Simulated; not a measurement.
SiO₂ in space group P4_12_12 (No. 92; Si on 4a, O on 8b) under volume change, plane-wave PAW r²SCAN, shape and atoms relaxed at each volume.

| V (Å³/atom) | E − E(relaxed) (meV/atom) | P (GPa) | gap on the k-mesh (eV) |
|---|---|---|---|
| 13.030 | 6.2 | 1.70 | 6.54 |
| 13.459 | 2.5 | 1.02 | 6.47 |
| 13.889 | 0.6 | 0.46 | 6.41 |
| 14.319 | 0.0 | 0.00 | 6.35 |
| 14.748 | 0.6 | -0.42 | 6.29 |
| 15.178 | 2.2 | -0.79 | 6.23 |
| 15.607 | 4.7 | -1.10 | 6.18 |

What does a third-order Birch–Murnaghan fit give for V₀, B₀ and B′?

V₀ = 14.31 Å³/atom, B₀ = 15.0 GPa, B′ = 4.1.

How does the gap respond to pressure near equilibrium?

dE_g/d ln V ≈ -2.0 eV, so dE_g/dP = −(dE_g/d ln V)/B₀ ≈ 130 meV/GPa (for the gap sampled on this mesh).

Symmetry was held in the r²SCAN relaxation; phonons on a q-mesh show no instability.

Potentials: the earlier of the program's two PAW sets. The files were generated under PBE; for other functionals the program regenerates the frozen cores, and for LDA and PBEsol the local potential too.
